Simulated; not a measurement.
RuC:
```
RuC
1.0
    2.63329     0.00000     0.00000
    0.00000     2.63329     0.00000
    0.00000     0.00000     2.63329
Ru C
1 1
Cartesian
  0.00000   0.00000   0.00000
  1.31664   1.31664   1.31664
```

Relaxed with PBEsol. Special points in fractions of this cell's reciprocal vectors: Γ (0.000, 0.000, 0.000); X (0.000, 0.500, 0.000); M (0.500, 0.500, 0.000); R (0.500, 0.500, 0.500).

Problem. List the band energies nearest the Fermi level at these points for DFT-PBEsol with PAW potentials.

Solution. In eV from the Fermi level; about four levels below and three above (degenerate sets whole), none deeper than 8.9 eV; points with the same levels are listed once.

```csv
k,below,above
Γ,-6.02 -6.02 -0.09 -0.09 -0.09,0.05 0.05 0.05
X,-5.15 -4.35 -4.35,0.22 1.79 5.34 5.34
M,-4.94 -4.94 -4.69 -2.06 -2.06,1.41 1.68 1.77
R,-8.82 -8.82 -8.82 -7.90,1.92 1.92 5.76 5.76 5.76
```

Space group Pm-3m (CsCl type). A made-up cell: these elements were put on the sites of a structure type; neither database checked (COD, Materials Project) lists it. Whether it is the stable phase at ambient conditions was not checked. The cell was relaxed with PBEsol under the symmetry of its start. At this level the phase is dynamically unstable (imaginary phonons). The run is not spin-polarised. Spin–orbit coupling is left out wherever it is not named.

Potentials: the earlier of the program's two PAW sets. The files were generated under PBE; for other functionals the program regenerates the frozen cores, and for LDA and PBEsol the local potential too.
